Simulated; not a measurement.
According to DFT-PBEsol with PAW potentials, TaP₂ in the orthorhombic phase (Cmc2_1; Ta on 4a, P on 4a, P on 4a) relaxes to a = 3.275 Å, b = 11.428 Å, c = 5.008 Å. Its formation energy from the elements is -66 kJ/mol-atom, with no fitted shifts.

Electronic character: metallic (no gap).

An equation-of-state fit gives a bulk modulus of 162 GPa.

The start of the workflow was typed in or built on a structure type; neither database checked (COD, Materials Project) lists it. Its standing as an ambient phase is unchecked. The PBEsol relaxation kept the symmetry of its start; its stability against distortions is not shown here. No spin polarisation was allowed. The references are the lowest solids computed at this level, not always the standard phases. Spin–orbit coupling is left out wherever it is not named.

Potentials: the earlier of the program's two PAW sets. The files were generated under PBE; for other functionals the program regenerates the frozen cores, and for LDA and PBEsol the local potential too.
